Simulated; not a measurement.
MgBeS₂ in space group P3m1 (No. 156; Be on 1b, S on 1b, Mg on 1c, S on 1c) under volume change, PBEsol (plane waves, PAW), shape and atoms relaxed at each volume.

```
V (Å³/atom)  E − E(relaxed) (meV/atom)  P (GPa)
-----------  -------------------------  -------
16.540                            37.1     7.82
17.086                            15.7     4.82
17.631                             3.7     2.24
18.176                             0.0     0.01
18.721                             3.4    -1.93
19.267                            12.8    -3.60
19.812                            27.6    -5.05
```

Question: What does a third-order Birch–Murnaghan fit give for V₀, B₀ and B′?

Answer: V₀ = 18.18 Å³/atom, B₀ = 69.2 GPa, B′ = 3.8.

The start of the workflow was typed in or built on a structure type; neither database checked (COD, Materials Project) lists it. Whether it is the stable phase at ambient conditions was not checked. The cell was relaxed with PBEsol under the symmetry of its start; its stability against distortions is not shown here. The volume moved by 19 % from the start of the relaxation.

Potentials: the earlier of the program's two PAW sets. The files were generated under PBE; for other functionals the program regenerates the frozen cores, and for LDA and PBEsol the local potential too.
